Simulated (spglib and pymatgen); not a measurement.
# BaMoO3: one structure

Space group Pm-3m (No. 221); a = b = c = 4.048 Å, α = β = γ = 90.00°

```csv
atom,site,symmetry,x,y,z
Ba,1b,m-3m,0.5000,0.5000,0.5000
Mo,1a,m-3m,0.0000,0.0000,0.0000
O,3d,4/mm.m,0.0000,0.0000,0.5000
```

Problem. List the strongest reflections for Cu Kα radiation (λ = 1.54184 Å).

Solution. Simulated powder pattern, Cu Kα, λ = 1.54184 Å (kinematic, ideal powder, no thermal factors, no anomalous dispersion; the 30 strongest lines at most, above 1 %, up to 2θ = 90°):

```
2θ (°)  I/Imax (%)    hkl
------  ----------  -----
31.25          100  (110)
38.52          5.7  (111)
44.77           31  (200)
55.61           39  (211)
65.18           19  (220)
74.05           17  (310)
78.33          1.6  (311)
82.55          6.3  (222)
```

Coordinates from mp-19322 of the Materials Project (computed, not measured). (spglib and pymatgen; tolerance 0.01 Å.)
